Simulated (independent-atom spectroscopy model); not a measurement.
Calculated for a thin film: kinematic factor at the mean atomic weight, Rutherford cross section in the laboratory frame with L'Ecuyer screening, area = atoms × cross section. Energy loss, isotope splitting and nuclear resonances are left out, resolution is ideal, and atoms about as light as the ion give no peak. Conditions: 2 MeV ⁷Li ions, scattering angle 170°.

Problem. Which composition gives this spectrum?

```csv
energy (keV),relative intensity
695,7.6
827,23.9
1665,100.0
```

In this model the signal per atom, relative to the largest, is 0.0379 for the peak at 695, 0.0597 for the peak at 827, 1.00 for the peak at 1665.

A. Eu₂Al₂S₃
B. Eu₂Al₄S₃
C. EuAl₂S₄
D. Eu₂Al₄S₅

Solution. C. Assignments: 695 Al, 827 S, 1665 Eu. Intensity over signal per atom gives Al 7.6/0.0379 ≈ 200, S 23.9/0.0597 ≈ 400, Eu 100.0/1.00 ≈ 100, in the ratio 2 : 4 : 1.
